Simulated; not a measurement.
The relaxed structure here is a generated cell of As: the first start was made by placing the elements on the sites of a structure type, and the end was not matched to a known phase here, so it may be hypothetical. Known forms of As include space group No. 166.

One stationary structure of As. All values below come from r2SCAN (plane waves to 500 eV, PAW, scalar-relativistic).

```xyz
4
Lattice="4.5859 0.0000 0.0000 -2.2930 3.9715 0.0000 0.0000 0.0000 5.7432" Properties=species:S:1:pos:R:3 pbc="T T T"
As     0.0000     2.6477     0.2121
As     2.2930     1.3238     3.0837
As     2.2930     1.3238     5.5311
As     0.0000     2.6477     2.6595
```

Find the space group and the Wyckoff positions (tolerance 0.01 Å).

Space group P6₃/mmc (No. 194); a = 4.5859 Å, b = 4.5859 Å, c = 5.7432 Å, α = 90.00°, β = 90.00°, γ = 120.00°

```tsv
atom	site	symmetry	x	y	z
As	4f	3m.	0.3333	0.6667	0.0369
```

Give the shortest distances between elements (the closest pairs, up to four, under 3.6 Å).

As–As 2.45 Å.

```yaml
volume_per_atom: 26.15 Å³
band_gap: no gap (metallic)
Density of states at the Fermi level: about 0.31 states/eV/atom (0.05 eV Fermi–Dirac broadening, 12×12×8 k-mesh)
```

No spin polarisation in the result.

The run could not lower the symmetry of its start; a shaken copy of this end point relaxes with r2SCAN to P2₁/m (No. 11), 0.19 eV/atom lower.
